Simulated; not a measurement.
**Structure search for ErH3**

Computed with DFT PBE, scalar-relativistic, plane waves, PAW, and for the lanthanide a 4f-in-core norm-conserving potential. All cells share a 770 eV cutoff and Γ-centred k meshes spaced at most about 0.3 Å⁻¹ (about 0.25 or finer for metals, 2π included). No spin polarisation.

Energies over the elements count from the elements' standard structures at the same level (H₂ as a molecule), with no fitted energy shifts.

Temperature and zero-point effects are left out. Only the structures computed here compete, so a lower one can exist. Kohn–Sham gaps at this level usually fall short of measured ones. The zero gap of Fm-3m may come from the functional, which often closes small gaps. With hydrogen, zero-point motion can shift formation energies by some tens of meV/atom.

Invented guesses were relaxed alike, and ends that match in structure were merged. ΔE counts from the first row. Coordination counts H atoms around Er (those within 1.25 times the shortest such distance or 1.15 times the sum of covalent radii; a plus sign parts nearer from farther groups). The ends were matched against large subsets of the Crystallography Open Database and the Materials Project, so a missing match doesn't prove that a structure is unreported.

| # | reached from | type and space group | atoms | Å³/atom | coordination | ΔE (meV/atom) | gap on mesh (eV) | in databases |
| --- | --- | --- | --- | --- | --- | --- | --- | --- |
| 1 | GdCl3 type (P6_3/m) | P6_3/m (No. 176) | 8 | 11.4 | Er 9 | 0 | 3.11 | no match |
| 2 | a relaxed cell, shaken at random and relaxed again | Pmmn (No. 59) | 8 | 8.5 | Er 12 | 8 | 0.86 | no match |
| 3 | Ni3Sn type (Fm-3m) | BiF3 (D0_3), Fm-3m (No. 225) | 4 | 8.2 | Er 8+6 | 32 | 0.00 | matches a Materials Project cell |

The lowest: Space group P6_3/m (No. 176), hexagonal, a = 5.518 Å, c = 3.462 Å. Er is surrounded by 9 H at 2.15–2.20 Å; H has 3 Er at 2.15–2.20 Å, 4 H at 2.35–2.40 Å and 4 H at 2.72 Å. Its energy over the elements is −0.557 eV/atom. Whether it is stable depends on the other phases of the system, which aren't compared here. An observed structure of this formula, if there is one, may be missing.

```xyz
8
Lattice="5.5182 0.0000 0.0000 -2.7591 4.7789 0.0000 0.0000 0.0000 3.4621" Properties=species:S:1:pos:R:3 pbc="T T T"
Er    0.0000    3.1859    0.8655
Er    2.7591    1.5930    2.5966
H     1.4029    1.5560    0.8655
H    -0.6461    1.9929    2.5966
H    -0.7101    4.3420    2.5966
H     3.4692    0.4369    0.8655
H     3.4052    2.7860    0.8655
H     1.3562    3.2229    2.5966
```

The second: Space group Pmmn (No. 59), orthorhombic, a = 3.674 Å, b = 4.682 Å, c = 3.929 Å. Er is surrounded by 12 H at 2.18–2.38 Å; H on a site of symmetry m has 1 H at 2.09 Å, 3 Er at 2.18–2.22 Å, 6 H at 2.30–2.36 Å, 1 Er at 2.38 Å and 1 H at 2.50 Å; around H on a site of symmetry mm2 lie 2 H at 2.09 Å, 4 Er at 2.27–2.37 Å, 4 H at 2.30 Å and 2 H at 2.50 Å. Counting H atoms around Er, the first has Er 9 and the second has Er 12. Cells relaxed within their symmetry can be saddle points. Some candidate types were left out of the draw beforehand, so a known form may be missing.

The lanthanide is trivalent by construction, without f bands, f moments or other valences. The reference runs of the other elements, and any phases without the lanthanide, used 420 eV, which shifts energies against them by under 10 meV/atom. The lanthanide's reference is the lowest of its hcp, dhcp and fcc cells.
